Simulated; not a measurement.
SnS as a GeS-type puckered monolayer at its r2SCAN geometry, run at 4 levels of theory. The cell comes from a prototype generator: it can be a known phase or a hypothetical one. No magnetic order is allowed.

The LDA input:
```yaml
crystal:
  lattice:
    - [4.4881502747, 0.0, 0.0]
    - [0.0, 3.9486701238, 0.0]
    - [0.0, 0.0, 28.6566153992]
  atoms:
    - { symbol: Sn, position: [0.1074820995, 0.0, 0.3827135039] }
    - { symbol: S, position: [0.4925179005, 0.5, 0.3683499516] }
    - { symbol: Sn, position: [0.6074820995, 0.5, 0.2803096667] }
    - { symbol: S, position: [-0.0074820995, 0.0, 0.2946732189] }
  periodic: [true, true, false]
kpoints:
  mp_grid: { grid: [6, 6, 1] }
  band_path:
    path:
      - [0.0, 0.0, 0.0]
      - [0.5, 0.0, 0.0]
      - [0.5, 0.5, 0.0]
      - [0.0, 0.5, 0.0]
      - [0.0, 0.40625, 0.0]
    npoints: 1
hamiltonian:
  xc: lda
scf:
  occupations: { method: fixed }
  n_extra_bands: 5
output:
  forces: true
  stress: true
  eigenvalues: true
  write_density: true
  write_potential: true
  elf: true
  volumetric_format: npy
```

Main results, then, where recorded, the levels near the gap in eV from the Fermi energy (columns number the bands from 0), one row a point of the path (Γ, X, S, Y, Y–Γ (0.19)):
```
Crystal: 4 atoms, lattice volume = 525.802 Å³
Symmetry: 4 space group operations
Space group: Pmn21 (ITA 31)
```
```
Basis set: ecut = 420 eV, 10289 PW (Γ)
k-points: 16 of 36 (time reversal used)
SCF converged after 7 iterations
Free energy (F): -13499.416598 eV
Fermi energy:    -4.989054 eV
--- Forces (eV/Å), atoms counted from 1 ---
  atom   1  Sn    -0.00582      0.00000    -0.26159
  atom   2  S       0.00582      0.00000    -0.02908
  atom   3  Sn    -0.00582      0.00000      0.26159
  atom   4  S       0.00582      0.00000      0.02908
--- 2D stress c σ (N/m, compression-positive) ---
       -1.820026       0.000000       0.000000
        0.000000      -1.648670       0.000000
        0.000000       0.000000       0.000000
  P = ½ c Tr σ = -1.7343 N/m
```
```tsv
band_15	band_16	band_17	band_18	band_19	band_20	band_21	band_22
-3.102	-2.777	-1.493	-1.490	0.000	1.691	3.061	3.577
-2.256	-1.835	-1.835	-0.429	-0.429	2.119	2.119	3.633
-3.946	-3.193	-3.193	-1.175	-1.175	3.372	3.372	4.141
-2.714	-1.832	-1.832	-0.794	-0.794	1.753	1.753	3.021
-2.807	-2.023	-1.705	-0.794	-0.660	1.473	2.376	2.914
```

The LDA gap is indirect, 1.47 eV (Γ to Y–Γ (0.19 of the way from Y)), below the direct gap of 1.69 eV at Γ.

PBE+SOC. Against the first input these blocks differ (the band path and keys that only write files left aside):
```yaml
hamiltonian:
  xc: pbe
scf:
  occupations: { method: fixed }
  n_extra_bands: 10
magnetization:
  noncollinear: true
  spin_orbit: true
```

```
Basis set: ecut = 420 eV, 10289 PW (Γ)
k-points: 16 of 36 (time reversal used)
SCF converged after 9 iterations
Free energy (F): -13858.445835 eV
Fermi energy:    -4.773709 eV
--- Forces (eV/Å), atoms counted from 1 ---
  atom   1  Sn    -0.13458      0.00000      0.16305
  atom   2  S       0.13458      0.00000      0.18069
  atom   3  Sn    -0.13458      0.00000    -0.16305
  atom   4  S       0.13458      0.00000    -0.18069
--- 2D stress c σ (N/m, compression-positive) ---
        0.583993       0.000000       0.000000
        0.000000       0.836594       0.000000
        0.000000       0.000000       0.000000
  P = ½ c Tr σ = 0.7103 N/m
```
```tsv
band_30	band_31	band_32	band_33	band_34	band_35	band_36	band_37	band_38	band_39	band_40	band_41	band_42	band_43	band_44	band_45
-3.097	-3.097	-2.775	-2.775	-1.560	-1.560	-1.454	-1.454	0.000	0.000	1.769	1.769	3.178	3.178	3.648	3.648
-2.253	-2.253	-1.860	-1.860	-1.860	-1.860	-0.390	-0.390	-0.390	-0.390	2.222	2.222	2.222	2.222	3.644	3.644
-3.885	-3.885	-3.214	-3.214	-3.140	-3.140	-1.181	-1.181	-1.130	-1.130	3.365	3.365	3.536	3.536	4.197	4.197
-2.706	-2.706	-1.862	-1.862	-1.843	-1.843	-0.762	-0.762	-0.722	-0.722	1.799	1.799	1.918	1.918	3.097	3.097
-2.805	-2.804	-2.045	-2.016	-1.739	-1.720	-0.764	-0.752	-0.626	-0.606	1.525	1.651	2.431	2.508	2.934	3.047
```

With PBE+SOC the valence top lies at Γ and the conduction bottom at Y–Γ (0.19 of the way from Y), 1.53 eV higher; the smallest vertical gap, at Γ, is 1.77 eV. With the atoms held, the mean in-plane stress is +0.71 N/m (compression positive).

HSE06. Against the first input these blocks differ (the band path and keys that only write files left aside):
```yaml
kpoints:
  mp_grid: { grid: [4, 4, 1] }
hamiltonian:
  xc: hse06
```

```
Basis set: ecut = 420 eV, 10289 PW (Γ)
k-points: 9 of 16 (time reversal used)
Exchange kernel: α = 0.2500, screened, ω = 0.2079 Å⁻¹, Wigner–Seitz truncation, v(0) = 1040.8844 eV·Å³, q-mesh 4×4×1
hybrid outer 1: dexx = +1.258e-2 eV, tail = 8.89e-5 eV
hybrid outer 2: dexx = +1.189e-6 eV, tail = 2.84e-8 eV, Δε = 4.44e-3 eV, ΔF = 1.63e-2 eV/Å
hybrid outer 3: dexx = +1.461e-9 eV, tail = 6.35e-10 eV, Δε = 1.92e-5 eV, ΔF = 1.34e-4 eV/Å
hybrid SCF converged: 3 outer / 16 inner (+3 warm-up)
Free energy (F): -13863.351969 eV
Fermi energy:    -5.235176 eV
--- Forces (eV/Å), atoms counted from 1 ---
  atom   1  Sn    -0.00901      0.00000    -0.08166
  atom   2  S       0.00901      0.00000    -0.00254
  atom   3  Sn    -0.00901      0.00000      0.08166
  atom   4  S       0.00901      0.00000      0.00254
--- 2D stress c σ (N/m, compression-positive) ---
       -0.315840       0.000000       0.000000
        0.000000      -0.061193       0.000000
        0.000000       0.000000       0.000000
  P = ½ c Tr σ = -0.1885 N/m
```
```tsv
band_15	band_16	band_17	band_18	band_19	band_20	band_21	band_22
-3.459	-3.101	-1.707	-1.683	0.000	2.477	3.936	4.441
-2.506	-2.094	-2.094	-0.334	-0.334	2.947	2.947	4.578
-4.284	-3.489	-3.489	-1.274	-1.274	4.261	4.261	5.086
-2.995	-2.128	-2.128	-0.724	-0.724	2.538	2.538	3.922
-3.098	-2.298	-1.993	-0.748	-0.615	2.260	3.206	3.817
```

The HSE06 gap is indirect, 2.26 eV (Γ to Y–Γ (0.19 of the way from Y)), below the direct gap of 2.48 eV at Γ. The mean stress, -0.2 N/m, is small, and the program warns that its thresholds are loose for a hybrid's stress.

Task: Another run on the same cell gave
```
Basis set: ecut = 420 eV, 10289 PW (Γ)
k-points: 9 of 16 (time reversal used)
hybrid outer 1: dexx = +1.247e-2 eV, tail = 1.04e-4 eV
hybrid outer 2: dexx = +1.406e-6 eV, tail = 1.38e-7 eV, Δε = 4.14e-3 eV
hybrid SCF converged: 2 outer / 9 inner (+6 warm-up)
Free energy (F): -13859.207564 eV
Fermi energy:    -5.240925 eV
```
```tsv
band_30	band_31	band_32	band_33	band_34	band_35	band_36	band_37	band_38	band_39	band_40	band_41	band_42	band_43	band_44	band_45
-3.472	-3.472	-3.096	-3.096	-1.762	-1.762	-1.642	-1.642	0.000	0.000	2.461	2.461	3.927	3.927	4.432	4.432
-2.514	-2.514	-2.099	-2.099	-2.099	-2.099	-0.336	-0.336	-0.336	-0.336	2.921	2.921	2.921	2.921	4.471	4.471
-4.280	-4.280	-3.536	-3.536	-3.453	-3.453	-1.302	-1.302	-1.247	-1.247	4.154	4.154	4.327	4.327	5.050	5.050
-2.991	-2.991	-2.141	-2.141	-2.125	-2.125	-0.746	-0.746	-0.704	-0.704	2.461	2.461	2.583	2.583	3.875	3.875
-3.106	-3.095	-2.321	-2.287	-2.006	-1.991	-0.765	-0.748	-0.620	-0.600	2.182	2.309	3.145	3.222	3.712	3.821
```
Which level of theory and mesh gave it?

Result: It is HSE06+SOC, judged by the exchange loop and the size of the gap (a near hybrid could fit too), on 4×4×1; the blocks that differ from the first input, but for the band path:
```yaml
kpoints:
  mp_grid: { grid: [4, 4, 1] }
hamiltonian:
  xc: hse06
scf:
  occupations: { method: fixed }
  n_extra_bands: 10
magnetization:
  noncollinear: true
  spin_orbit: true
output:
  eigenvalues: true
```
The HSE06+SOC gap is indirect, 2.18 eV (Γ to Y–Γ (0.19 of the way from Y)), below the direct gap of 2.46 eV at Γ.

The hybrids run on coarser meshes, which limits their stresses and small splittings of levels.

Totals of different functionals, or with and without spin-orbit coupling, can't be compared.

Only the levels marked +SOC include spin-orbit coupling.

The meshes of the hybrids are coarse, so their gaps aren't converged to the digits shown.

For some runs the program warns that the potential is rough where the density is thin, which bears on empty states near the vacuum.

Wall-clock times with 4 atoms in the input, where recorded: LDA single point, 14 s; PBE band structure, 22 s. They ran on 2 threads (processor not recorded). Launch command: `dft run input.yaml --threads 2 --pin off --max-ram 29491MiB --backend cpu --events-out ev --progress --plain --runs-dir out`. Each time covers all that its run computed. The program was a development build.
